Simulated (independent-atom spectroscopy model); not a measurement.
# RbVCu₂S₄: X-ray fluorescence

Material: RbVCu₂S₄, density 3.581 g/cm³ (from a cell in the Crystallography Open Database). Calculated with the Sherman equation for a thick sample under monochromatic light: primary fluorescence only, ideal detector. Only a fixed set of main lines is modelled (Kα, Kβ; from Sc Lℓ, Lη, Lα, Lβ1-4,6,15, Lγ1-3; from Gd Mα and Mβ, which are rough), and Siegbahn partners within 80 eV are merged at their weighted mean. Lines under 1 keV or 0.3 % are left out.

Conditions: 22.163 keV photons, incidence 45°, take-off 45° from the surface.

```csv
energy (keV),assignment,relative intensity,depth (μm)
4.950,"V Kα1,2",1.7,6.6
8.041,"Cu Kα1,2",36.5,16
8.905,"Cu Kβ1,3",6.1,21
13.375,"Rb Kα1,2",100.0,27
14.958,"Rb Kβ1,3",19.2,33
15.185,Rb Kβ2,2.3,34
```

The depth is the 1/e sampling depth of each line in this geometry.

No peak is listed for S: its lines are not excited, lie outside the range or fall under the cut.
